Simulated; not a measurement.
## From formation energies to a reaction energy: ZnCdO

Method: DFT PBE, scalar-relativistic, plane waves, PAW. All cells share a 420 eV cutoff and Γ-centred k meshes spaced at most about 0.3 Å⁻¹ (about 0.25 or finer for metals, 2π included). No spin polarisation.

The zero of energy is the elements' standard structures at the same level (O₂ as a molecule); no fitted shifts are applied.

These are static total energies at zero pressure.

A trial structure of ZnCdO (reached from: CaNiN type (P4_2/mmc); relaxed: space group P4_2/mmc (No. 131), a = 3.500 Å, c = 10.724 Å) has a formation energy of -0.363 eV/atom. At its composition the lowest mixture among the elements and 6 reference phases computed alike (others may be missing) consists of these:

| phase | source | ΔE_f (eV/atom) |
| --- | --- | --- |
| Cd (solid) | element | -0.006 |
| ZnO (P6_3mc) | Materials Project | -1.424 |

The lowest database cell of Cd (-0.006) lies slightly below the reference, hence the non-zero entry.

Problem. Write the balanced decomposition and find its energy per atom, per formula unit and per mole of formula units.

Solution. Balancing Zn, Cd and O gives ZnCdO → Cd + ZnO. The left side holds 3 atoms, and the products take 1/3 (Cd) and 2/3 (ZnO) of them. The mixture therefore lies at 1/3 × (-0.006) + 2/3 × (-1.424) = -0.951 eV/atom. The reaction energy is -0.951 − (-0.363) = -0.588 eV/atom. Times 3 atoms that is -1.764 eV per ZnCdO, and times 96.485 it is -170 kJ per mole of ZnCdO. Decomposition is downhill, so the trial structure is unstable against this mixture.
